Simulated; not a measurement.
SiS$_{2}$ (SiS2 type, space group Ibam)

```
SiS2
1.0
   -3.18296     5.55665     2.79625
    3.18296    -5.55665     2.79625
    3.18296     5.55665    -2.79625
S Si
4 2
Direct
  0.89628   0.81848   0.71476
  0.39628   0.68152   0.07780
  0.60372   0.31848   0.92220
  0.10372   0.18152   0.28524
  0.75000   0.75000   0.00000
  0.25000   0.25000   0.00000
```

Scan: atom 1 (S, nearest neighbour Si at 2.149 Å; its periodic images, 5.6 Å or more away, move with it) is displaced towards the nearest neighbour, direction (0.538, 0.536, -0.651) in Cartesian axes, by s. The other atoms stay.

The numbers are results of PBE (plane waves to 420 eV, PAW, scalar-relativistic), not measurements. k mesh 6×6×6 (Γ-centred), Fermi-Dirac smearing 0.05 eV. The energy includes the smearing's −TS. F∥ is the force on the atom along that direction. F⊥ is the part of the force across the line. SiS2 was relaxed with its symmetry unable to fall. This is the chain structure of SiS2, but PBE without a dispersion correction leaves the chains too far apart, so the cell is much larger than that of the real crystal. ΔE is measured from the undisplaced structure.

```json
[
 {"s (Å)": "-0.430", "F∥ (eV/Å)": "3.274", "ΔE (meV/cell)": "886", "|F⊥| (eV/Å)": "1.345"},
 {"s (Å)": "-0.344", "F∥ (eV/Å)": "2.968", "ΔE (meV/cell)": "?", "|F⊥| (eV/Å)": "1.132"},
 {"s (Å)": "-0.258", "F∥ (eV/Å)": "?", "ΔE (meV/cell)": "379", "|F⊥| (eV/Å)": "0.884"},
 {"s (Å)": "-0.172", "F∥ (eV/Å)": "1.946", "ΔE (meV/cell)": "185", "|F⊥| (eV/Å)": "0.609"},
 {"s (Å)": "-0.086", "F∥ (eV/Å)": "1.129", "ΔE (meV/cell)": "51", "|F⊥| (eV/Å)": "0.311"},
 {"s (Å)": "0.000", "F∥ (eV/Å)": "0.000", "ΔE (meV/cell)": "0", "|F⊥| (eV/Å)": "0.000"},
 {"s (Å)": "0.086", "F∥ (eV/Å)": "-1.561", "ΔE (meV/cell)": "63", "|F⊥| (eV/Å)": "0.316"},
 {"s (Å)": "0.172", "F∥ (eV/Å)": "-3.726", "ΔE (meV/cell)": "286", "|F⊥| (eV/Å)": "0.631"},
 {"s (Å)": "0.258", "F∥ (eV/Å)": "-6.733", "ΔE (meV/cell)": "?", "|F⊥| (eV/Å)": "0.937"},
 {"s (Å)": "0.344", "F∥ (eV/Å)": "-10.912", "ΔE (meV/cell)": "1477", "|F⊥| (eV/Å)": "1.229"},
 {"s (Å)": "0.430", "F∥ (eV/Å)": "-16.721", "ΔE (meV/cell)": "2652", "|F⊥| (eV/Å)": "1.502"}
]
```

### Question
What belongs in the gaps?

### Answer

- -0.344, ΔE (meV/cell): 617
- -0.258, F∥ (eV/Å): 2.539
- 0.258, ΔE (meV/cell): 728

(A displaced cell: forces are minus the slopes of the energy, force constants its curvatures, and phonons follow from these.)
